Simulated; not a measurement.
Input:

Li2S:
```cif
data_Li2S
_chemical_formula_sum 'Li2 S1'
_space_group_name_H-M_alt 'P 1'
_space_group_IT_number 1
_cell_length_a 4.01114
_cell_length_b 4.01114
_cell_length_c 4.01114
_cell_angle_alpha 60.000
_cell_angle_beta 60.000
_cell_angle_gamma 60.000
loop_
_space_group_symop_operation_xyz
  'x, y, z'
loop_
_atom_site_label
_atom_site_type_symbol
_atom_site_fract_x
_atom_site_fract_y
_atom_site_fract_z
_atom_site_occupancy
Li1 Li 0.25000 0.25000 0.25000 1
Li2 Li 0.75000 0.75000 0.75000 1
S1 S 0.00000 0.00000 0.00000 1
```

This is the HSE06-relaxed structure.

Question: All from DFT-HSE06 with PAW potentials, unless another level is named. Give the Bader charges.

Answer: Li +0.87, S -1.74 e.

Space group Fm-3m (anti-fluorite). The cell was relaxed with HSE06 under the symmetry of its start.

Potentials: the later of the program's two PAW sets.
